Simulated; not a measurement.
K$_{3}$Hg: what symmetry allows forces and stress to be

```
K Hg
1.0
     0.00000    4.83676    4.83676
     4.77227    0.04829    4.78847
     4.77730    4.79351    0.04325
K Hg
3 1
Cartesian
  2.3553 2.3783 2.4584
  6.9438 7.2777 7.2325
  4.8433 4.8912 4.7823
  0.1820 -0.0295 0.0295
```

Computed with DFT PBEsol, scalar-relativistic, plane waves, PAW.

Settings: cutoff 420 eV, Γ-centred mesh 8×8×8 on the computed 4-atom cell, Gaussian smearing of 0.10 eV; no spin polarisation.

This distorted cell has space group Cm, with 2 operations.

Task: Without a calculation: in which directions can each atom feel a force?

Result: A force must be left unchanged by every operation that keeps its atom in place, so it lies in the space that those operations leave fixed. Atoms that the group maps onto each other feel forces of one size.
```tsv
atom	site symmetry	operations at the site	equivalent to atom	allowed force (Cartesian)
K1	m	2	1	in the plane normal to (0.00, 0.71, 0.71)
K2	m	2	2	in the plane normal to (0.00, 0.71, 0.71)
K3	m	2	3	in the plane normal to (0.00, 0.71, 0.71)
Hg4	m	2	4	in the plane normal to (0.00, 0.71, 0.71)
```

That leaves 8 independent force components of 12, tied by 2 conditions that the forces sum to zero, so 6 remain. A relaxation in this cell that keeps the symmetry moves the atoms in these directions alone.

Task: And the stress tensor?

Result: It must be invariant under the point group, which leaves 4 independent components: yy = zz. Further linear relations between components hold in this frame.

Task: Do the computed values obey this?

Result: Yes. Forces (eV/Å):
```
K1   0.035  0.044 -0.044
K2   0.119 -0.011  0.011
K3  -0.132 -0.034  0.034
Hg4 -0.022  0.001 -0.001
```

Stress (GPa, compression positive, xx yy zz yz xz xy): -0.58 -0.56 -0.56 0.09 -0.05 0.05. The program imposes the same operations on density, forces and stress, so this confirms the analysis and is no independent test of the calculation.

Spin–orbit coupling is left out, which can shift energies with elements as heavy as these.

The PBEsol single point behind this (4 atoms in its input) needed 86 s of wall time on one thread (processor not recorded). The program was a development build.
